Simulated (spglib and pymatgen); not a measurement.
Space group R-3m, hexagonal axes (No. 166); a = b = 3.0859 Å, c = 17.0653 Å, α = β = 90.00°, γ = 120.00°

```tsv
atom	site	symmetry	x	y	z
Cu	3a	-3m	0.0000	0.0000	0.0000
Rh	3b	-3m	0.0000	0.0000	0.5000
O	6c	3m	0.0000	0.0000	0.1072
```

Problem. What layers does a cut along (012) meet, and what is the surface unit cell?

Solution. Surface mesh 3.086 Å × 5.961 Å, angle 90.0°, area 18.39 Å². The stacking repeats (up to a lateral shift) every 2.550 Å. Layers (atoms within 0.1 Å grouped), per mesh:

```json
[
 {"layer": "1", "height (Å)": "0.00", "atoms": "O", "gap to next (Å)": "0.55"},
 {"layer": "2", "height (Å)": "0.55", "atoms": "Rh Cu", "gap to next (Å)": "0.55"},
 {"layer": "3", "height (Å)": "1.09", "atoms": "O", "gap to next (Å)": "1.46"}
]
```

The structure is the DFT-relaxed one (GGA, GGA+U or r2SCAN) of Materials Project entry mp-14116. Worked out with spglib and pymatgen to 0.01 Å.
